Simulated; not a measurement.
PbS (rock salt, space group No. 225) under volume change, DFT-HSE06 with PAW potentials, scaled uniformly.

| V (Å³/atom) | E − E(relaxed) (meV/atom) | P (GPa) | gap on the k-mesh (eV) |
|---|---|---|---|
| 24.179 | [?] | [?] | [?] |
| 24.976 | 19.1 | 4.04 | 0.58 |
| 25.773 | 4.5 | 1.86 | 0.73 |
| 26.571 | 0.0 | 0.00 | 0.86 |
| 27.368 | [?] | [?] | [?] |
| 28.165 | 15.4 | -2.94 | 1.08 |
| 28.962 | 33.0 | -4.10 | 1.17 |

Question: Complete the blanks.

Answer: 
- 27.368, E − E(relaxed) (meV/atom): 4.0
- 27.368, P (GPa): -1.59
- 27.368, gap on the k-mesh (eV): 0.98
- 24.179, E − E(relaxed) (meV/atom): 45.4
- 24.179, P (GPa): 6.60
- 24.179, gap on the k-mesh (eV): 0.42

Question: What does a third-order Birch–Murnaghan fit give for V₀, B₀ and B′?

Answer: V₀ = 26.57 Å³/atom, B₀ = 57.2 GPa, B′ = 4.3.

Question: How does the gap respond to pressure near equilibrium?

Answer: dE_g/d ln V ≈ 4.1 eV, so dE_g/dP = −(dE_g/d ln V)/B₀ ≈ -72 meV/GPa (for the gap sampled on this mesh).

Space group Fm-3m (rock salt). Symmetry was held in the HSE06 relaxation. Scalar-relativistic: spin–orbit coupling is off unless named, which matters more the heavier the elements.

Potentials: the later of the program's two PAW sets.
